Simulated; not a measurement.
Input file for the unnamed code:

Unnamed-code input:
```yaml
crystal:
  lattice:
    - [3.7899221475, 0.0, 0.0]
    - [-1.8949610737, 3.2821688581, 0.0]
    - [0.0, 0.0, 12.1463731309]
  atoms:
    - { symbol: Na, position: [0.0, 0.0, 0.0] }
    - { symbol: Na, position: [0.0, 0.0, 0.5] }
    - { symbol: Na, position: [0.3333333333, 0.6666666667, 0.25] }
    - { symbol: Na, position: [0.6666666667, 0.3333333333, 0.75] }
kpoints:
  mp_grid: { grid: [12, 12, 4] }
hamiltonian:
  xc: r2scan
  pseudopotentials: { kind: paw }
scf:
  occupations: { method: gaussian, width: 0.1 }
relax:
  f_tol: 0.01
  max_steps: 60
  cell: { stress_tol: 0.004 }
output: { eigenvalues: true }
```

Output (shortened):

```
Relaxation: its limit of steps is 60 (relax.max_steps)
Pseudopotentials: kind: paw
Pseudopotential: Na, paw, valence charge 9
Functional definition: r2SCAN
Crystal: 4 atoms, lattice volume = 151.091 Å³
Basis set: ecut = 500 eV, 3801 PW (Γ), exchange–correlation on 120×120×360 points (64 copies of the dense FFT grid, shifted against one another)
Bands: 22, of which v1, the nominal top of the filled ones, is band 18 counted from 1 (17 counted from 0)
Symmetry: 24 space group operations
Space group: P63/mmc (ITA 194), of the structure as read, at distance tolerance 5.3e-5 Å
k-points: 57 of 576
PAW frozen core: Na, regenerated for the run's functional
Initial wavefunctions: pseudopotential atomic-orbital guess
Eigensolver: davidson
Functional: x = r2scan, c = r2scan; τ floored in thin density (d = 2e-4 eV/Å³)
all-band conjugate gradients solve this SCF's bands
SCF 1 converged in 6 iterations: F = -5954.469495 eV  dr2 = 4.06e-8
relax step   1: F+E_penalty+E_count = -5954.46949456 eV  Δ(F+E_penalty+E_count) = +0.000e0 eV  max|allowed force component| = 2.494e-18 eV/Å  Δτ_max = 0.0000 Å  P = -0.010 GPa  Ω = 151.091 Å³  (6 SCF iters, dr2 threshold 1.00e-7 eV, accepted)
density extrapolation: transplant  |δρ|_rms = 5.795e-3 e/Å³  SAD shift = 1.784e-3 e/Å³
Crystal: 4 atoms, lattice volume = 151.050 Å³
Initial density: handed on by an earlier stage of this run
Initial wavefunctions: those handed on with the density
SCF 2 converged in 4 iterations: F = -5954.469706 eV  dr2 = 4.92e-9
relax step   2: F+E_penalty+E_count = -5954.46970556 eV  Δ(F+E_penalty+E_count) = -2.110e-4 eV  max|allowed force component| = 8.312e-19 eV/Å  Δτ_max = 0.0000 Å  P = -0.008 GPa  Ω = 151.050 Å³  energy of the carried Pulay correction = +2.118e-6 eV  (4 SCF …
density extrapolation: transplant  |δρ|_rms = 5.797e-3 e/Å³  SAD shift = 9.354e-3 e/Å³
Crystal: 4 atoms, lattice volume = 150.835 Å³
Basis set: ecut = 500 eV, 3825 PW (Γ), exchange–correlation on 120×120×360 points (64 copies of the dense FFT grid, shifted against one another)
SCF 3 converged in 6 iterations: F = -5954.470166 eV  dr2 = 8.26e-9
relax step   3: F+E_penalty+E_count = -5954.47016600 eV  Δ(F+E_penalty+E_count) = -4.604e-4 eV  max|allowed force component| = 1.156e-18 eV/Å  Δτ_max = 0.0000 Å  P = +0.002 GPa  Ω = 150.835 Å³  energy of the carried Pulay correction = +1.332e-5 eV  (6 SCF …
density extrapolation: transplant  |δρ|_rms = 5.802e-3 e/Å³  SAD shift = 9.657e-4 e/Å³
Crystal: 4 atoms, lattice volume = 150.866 Å³
SCF 4 converged in 7 iterations: F = -5954.470173 eV  dr2 = 1.74e-11
relax step   4: F+E_penalty+E_count = -5954.47017263 eV  Δ(F+E_penalty+E_count) = -6.628e-6 eV  max|allowed force component| = 9.758e-19 eV/Å  Δτ_max = 0.0000 Å  P = +0.000 GPa  Ω = 150.866 Å³  energy of the carried Pulay correction = +1.173e-5 eV  (7 SCF …
Crystal: 4 atoms, lattice volume = 150.866 Å³
Initial wavefunctions: pseudopotential atomic-orbital guess (no wavefunctions were taken with the density)
SCF 5 converged in 9 iterations: F = -5954.470168 eV  dr2 = 1.04e-13
relax step   5: F+E_penalty+E_count = -5954.47016793 eV  Δ(F+E_penalty+E_count) = +4.694e-6 eV  max|allowed force component| = 1.265e-18 eV/Å  Δτ_max = 0.0000 Å  P = +0.000 GPa  Ω = 150.866 Å³  stress off target by 2.08e-4 GPa  SCF on the basis re-selected at …
SCF converged after 9 iterations
Free energy (F): -5954.470168 eV
Harris-Foulkes:  -5954.470168 eV  (|F-HF|=5.46e-12)
Internal energy: -5954.463508 eV  (E = F + TS)
E sigma→0 (E₀):  -5954.466838 eV
Entropy (-TS):   -0.006660 eV (-1.665 meV/atom)
Fermi energy:    1.673503 eV
--- Per-component energies (eV) ---
  E_band       = -1011.339327
  E_kinetic    = 480.429233
  E_local      = -5803.008501  (includes V_loc(G=0)·N_el)
  E_nonlocal   = 463.592440
  E_hartree    = 2127.549432
  E_xc         = -142.891031
  E_vxc        = -215.052258  (∫ρ·V_xc dr)
  E_paw        = -1071.007879  (= ΣΔE_a)
  E_vpaw       = -211.780445  (= ΣTr[D̂ρ^β])
  E_aug_tail   = -0.000004  (compensation charges beyond the density's cutoff)
  E_vtau       = 19.381356  (kinetic-family band-sum trace: ∫τ·v_τ [+ j·A + Jᵃ·Aᵃ] dr)
  E_ewald      = -2009.022128
  E_core_change = -0.105069  (= ΣΔE_core)
  E_smearing   = -0.006660  (= −TS)
  E_closure    =  0.000000  (closes the sum)
  Σ components = -5954.470168   (vs F -5954.470168, Δ=0.00e0)
--- Forces (eV/Å), atoms counted from 1 ---
  atom   1  Na     0.00000000     0.00000000     0.00000000
  atom   2  Na     0.00000000     0.00000000     0.00000000
  atom   3  Na     0.00000000     0.00000000     0.00000000
  atom   4  Na     0.00000000     0.00000000     0.00000000
  max |Σ_I F_I| component: 1.45e-19 eV/Å
--- Stress (GPa, compression-positive) ---
        0.000208       0.000000       0.000000
        0.000000       0.000208       0.000000
        0.000000       0.000000      -0.000176
  P = ⅓ Tr σ = 0.0001 GPa (0.001 kbar)
  The stress holds the Pulay correction. Without it, at fixed plane waves, as pw.x and ABINIT print it: P = -0.0079 GPa
  The stress includes an estimate of the error left by incomplete SCF convergence (largest component  0.0000 GPa …
--- Band table (eV; the first three rows and the last of 57) ---
  k-point 0: bands = ["-53.8390", "-53.8383", "-53.8380", "-53.8373", "-24.2680", "-24.2510", "-24.2507", "-24.2381", "-24.2381", "-24.2358", "-24.2358", "-24.2356", "-24.2356", "-24.2335", "-24.2333", "-24.2333", "-1.7766", "-0.6774", "-0.6773", "2.2134", "2.8852", "7.6722"]
  k-point 1: bands = ["-53.8390", "-53.8385", "-53.8378", "-53.8373", "-24.2667", "-24.2574", "-24.2442", "-24.2380", "-24.2380", "-24.2367", "-24.2367", "-24.2348", "-24.2348", "-24.2348", "-24.2335", "-24.2335", "-1.7073", "-1.1556", "-0.0687", "1.5068", "3.7108", "6.2371"]
  k-point 2: bands = ["-53.8388", "-53.8388", "-53.8375", "-53.8375", "-24.2630", "-24.2630", "-24.2386", "-24.2386", "-24.2374", "-24.2374", "-24.2374", "-24.2374", "-24.2340", "-24.2340", "-24.2340", "-24.2340", "-1.4998", "-1.4998", "0.6647", "0.6647", "4.9097", "4.9097"]
  k-point 56: bands = ["-53.8371", "-53.8371", "-53.8368", "-53.8368", "-24.2594", "-24.2594", "-24.2578", "-24.2578", "-24.2532", "-24.2532", "-24.2521", "-24.2521", "-24.2423", "-24.2423", "-24.2421", "-24.2421", "3.1912", "3.1912", "3.5130", "3.5130", "3.5683", "3.5683"]
  band table: 22 of 22 bands, residual norms ≤ 1.0e-3 eV
--- Relaxed structure (4 steps of the walk, 4 accepted, 1 SCFs on fresh bases) ---
  F+E_penalty+E_count = -5954.47016793 eV   max|allowed force component| = 1.265e-18 eV/Å   (the final SCF, on the basis selected at the relaxed cell)
to start a new deck from the relaxed geometry:
  cell:  # Å, volume = 150.8659 Å³
    - [3.7718382999528988, -2.8729817026583793e-11, 0.0]
    - [-1.8859191499515686, 3.266507786740685, 0.0]
    - [0.0, 0.0, 12.244873785494875]
  atoms:
    - { symbol: Na, position: [0.0, 0.0, 0.0] }
    - { symbol: Na, position: [0.0, 0.0, 0.49999999999999994] }
    - { symbol: Na, position: [0.3333333333333333, 0.6666666666666669, 0.24999999999999997] }
    - { symbol: Na, position: [0.6666666666666667, 0.33333333333333337, 0.7499999999999999] }
```

Cost: about 80 core-seconds (a rough figure) on shared cores.

Space group P6_3/mmc (dhcp (α-La type)). The workflow started from a Materials Project entry (that database holds measured and hypothetical structures alike); the Crystallography Open Database files this formula in space group No. 194, but the cells were not matched. It is not the phase usual at ambient conditions (space group No. 229). The r²SCAN relaxation kept the symmetry of its start; whether a distortion lowers the energy is not shown.

Potentials: the later of the program's two PAW sets.

The unnamed code is a plane-wave DFT program.
